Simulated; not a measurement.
KNbO$_{3}$:
```cif
data_KNbO3
_chemical_formula_sum 'K1 Nb1 O3'
_space_group_name_H-M_alt 'Pm-3m'
_space_group_IT_number 221
_space_group_name_Hall '-P 4 2 3'
_cell_length_a 4.02649
_cell_length_b 4.02649
_cell_length_c 4.02649
_cell_angle_alpha 90.000
_cell_angle_beta 90.000
_cell_angle_gamma 90.000
loop_
_atom_site_label
_atom_site_type_symbol
_atom_site_symmetry_multiplicity
_atom_site_Wyckoff_symbol
_atom_site_fract_x
_atom_site_fract_y
_atom_site_fract_z
_atom_site_occupancy
K1 K 1 a 0.00000 0.00000 0.00000 1
Nb1 Nb 1 b 0.50000 0.50000 0.50000 1
O1 O 3 c 0.00000 0.50000 0.50000 1
```

Relaxed with PBE.

### Question
Give the optical modes at the zone centre with their infrared and Raman activity from DFPT, the unnamed program at the PBE level (PAW).

### Answer
Transverse frequencies, without the LO–TO term; a row sums one degenerate level.

```json
[
 {"ω (cm⁻¹)": "239i", "degeneracy": "3", "IR ((D/Å)²/amu)": "284.18", "Raman (Å⁴/amu)": "0", "activity": "IR", "symmetry": "T1u"},
 {"ω (cm⁻¹)": "180", "degeneracy": "3", "IR ((D/Å)²/amu)": "5.14", "Raman (Å⁴/amu)": "0", "activity": "IR", "symmetry": "T1u"},
 {"ω (cm⁻¹)": "253", "degeneracy": "3", "IR ((D/Å)²/amu)": "0.00", "Raman (Å⁴/amu)": "0", "activity": "silent", "symmetry": "T2u"},
 {"ω (cm⁻¹)": "465", "degeneracy": "3", "IR ((D/Å)²/amu)": "42.67", "Raman (Å⁴/amu)": "0", "activity": "IR", "symmetry": "T1u"}
]
```

### Question
How high does the top mode go among those that the LO–TO term moves?

### Answer
749 cm⁻¹ for q along x.

This is a known high-temperature phase of the composition, computed here at zero pressure and temperature. The cell was relaxed with PBE under the symmetry of its start. At this level the phase is dynamically unstable (imaginary phonons). The run is not spin-polarised.

Potentials: the later of the program's two PAW sets.
